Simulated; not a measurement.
Input and command of a plane-wave DFT calculation:

```yaml
crystal:
  lattice:
    - [4.3881769096, 0.0, 0.0]
    - [-2.1940884547, 3.80027268, 0.0]
    - [0.0, 0.0, 7.0275139934]
  atoms:
    - { symbol: Bi, position: [0.3333333333, 0.6666666667, 0.0] }
    - { symbol: Bi, position: [0.6666666667, 0.3333333333, 0.5] }
    - { symbol: Au, position: [0.3333333333, 0.6666666667, 0.3821] }
    - { symbol: Au, position: [0.6666666667, 0.3333333333, 0.8821] }
basis:
  ecutwfc: 420
kpoints:
  mp_grid: { grid: [6, 6, 4] }
hamiltonian:
  xc: pbe
scf:
  occupations: { method: gaussian, width: 0.1 }
  lower_state_search: "off"
output:
  forces: true
  stress: true
  eigenvalues: true
```

```bash
dft run input.yaml --threads 1 --pin off --max-ram 2560MiB --backend cpu --events-out ev --progress --plain --runs-dir out
```

Processor: Arm Neoverse V2, 1 thread, on a host shared with other jobs.

**Question.** How long does it run, and how much memory does it take?

**Answer.** About 7.2 s on 1 thread of Arm Neoverse V2, on a shared host, peak memory 0.36 GiB. It solves 41 bands at 21 k points (the mesh reduced by the symmetry that the task leaves, which can be less than the crystal's) with about 2321 plane waves, in 7 SCF iterations.
